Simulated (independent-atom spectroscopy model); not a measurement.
## X-ray reflectivity of Pt / Ru / Si

Calculated: specular X-ray reflectivity by Parratt recursion with Névot-Croce roughness and Henke factors; no beam divergence or background; θ is the grazing angle of incidence, not 2θ. Photon energy 6930.3 eV; layers from the top.

```csv
layer,density (g/cm³),thickness (nm),roughness of its top (nm)
Pt,21.28,50.3,0.19
Ru,11.7,7.89,0.84
Si,2.33,substrate,0.13
```

```
θ (°)  log₁₀ R
 0.07    -0.01
 0.09    -0.01
 0.11    -0.02
 0.13    -0.02
 0.15    -0.02
 0.17    -0.03
 0.19    -0.03
 0.21    -0.03
 0.23    -0.04
 0.25    -0.04
 0.27    -0.05
 0.29    -0.05
 0.31    -0.05
 0.33    -0.06
 0.35    -0.06
 0.37    -0.07
 0.39    -0.07
 0.41    -0.08
 0.43    -0.09
 0.45    -0.09
 0.47    -0.10
 0.49    -0.11
 0.51    -0.12
 0.53    -0.13
 0.55    -0.14
 0.57    -0.16
 0.59    -0.18
 0.61    -0.21
 0.63    -0.24
 0.65    -0.30
 0.67    -0.37
 0.69    -0.48
 0.71    -0.60
 0.73    -0.71
 0.75    -0.81
 0.77    -0.90
 0.79    -1.00
 0.81    -1.07
 0.83    -1.15
 0.85    -1.24
 0.87    -1.27
 0.89    -1.34
 0.91    -1.44
 0.93    -1.45
 0.95    -1.49
 0.97    -1.60
 0.99    -1.62
 1.01    -1.64
 1.03    -1.72
 1.05    -1.77
 1.07    -1.79
 1.09    -1.85
 1.11    -1.89
 1.13    -1.90
 1.15    -1.97
 1.17    -2.04
 1.19    -2.01
 1.21    -2.03
 1.23    -2.16
 1.25    -2.20
```

The reflectivity stays below one half from 0.67° on. Away from its ends the grid shows 1 minimum deeper than 0.02 in log₁₀ R, and log₁₀ R is -2.2 at 1.25°.
